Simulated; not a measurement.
CdCl2:
```yaml
crystal:
  lattice:
    - [1.92990, 1.11423, 6.07981]
    - [-1.92990, 1.11423, 6.07981]
    - [0.00000, -2.22846, 6.07981]
  atoms:
    - { symbol: Cd, position: [0.00000, 0.00000, 0.00000] }
    - { symbol: Cl, position: [0.74510, 0.74510, 0.74510] }
    - { symbol: Cl, position: [0.25490, 0.25490, 0.25490] }
```

Relaxed with r²SCAN. Special points in fractions of this cell's reciprocal vectors: Γ (0.000, 0.000, 0.000); T (0.500, 0.500, 0.500); H2 (0.811, 0.189, 0.500); H0 (0.500, -0.189, 0.189); L (0.500, 0.000, 0.000); S0 (0.345, -0.345, 0.000); S2 (0.655, 0.000, 0.345); F (0.500, 0.000, 0.500).

### Question
List the band energies nearest the valence-band maximum at these points for r²SCAN in a plane-wave PAW code.

### Answer
In eV from the valence-band maximum; about four levels below and three above (degenerate sets whole), none deeper than 8.9 eV; points with the same levels are listed once.

```json
[
 {"k": "Γ", "below": "-0.60 -0.60 -0.24 -0.12 -0.12", "above": "4.23 6.89 9.84 9.84"},
 {"k": "T", "below": "-0.68 -0.68 -0.05 -0.05", "above": "5.12 6.89 10.06 10.06"},
 {"k": "H2", "below": "-2.00 -1.61 -0.36 -0.29", "above": "5.96 8.91 9.26"},
 {"k": "L", "below": "-1.43 -1.39 -0.48 -0.21", "above": "5.63 8.06 10.10"},
 {"k": "S0", "below": "-2.12 -1.64 -0.35 -0.31", "above": "5.98 9.04 9.22"},
 {"k": "F", "below": "-1.54 -1.14 -0.05 0.00", "above": "5.20 7.39 9.59"}
]
```

Space group R-3m. The first step of the workflow began from a Materials Project structure, measured or hypothetical; the Crystallography Open Database files this formula in space group No. 166, but the cells were not matched. Whether it is the stable phase at ambient conditions was not checked. Symmetry was held in the r²SCAN relaxation; its stability against distortions is not shown here. A crystal of weakly bound layers computed without a dispersion correction: the cell and the soft elastic constants depend strongly on that. Scalar-relativistic: spin–orbit coupling is off unless named, which matters more the heavier the elements.

Potentials: the later of the program's two PAW sets.
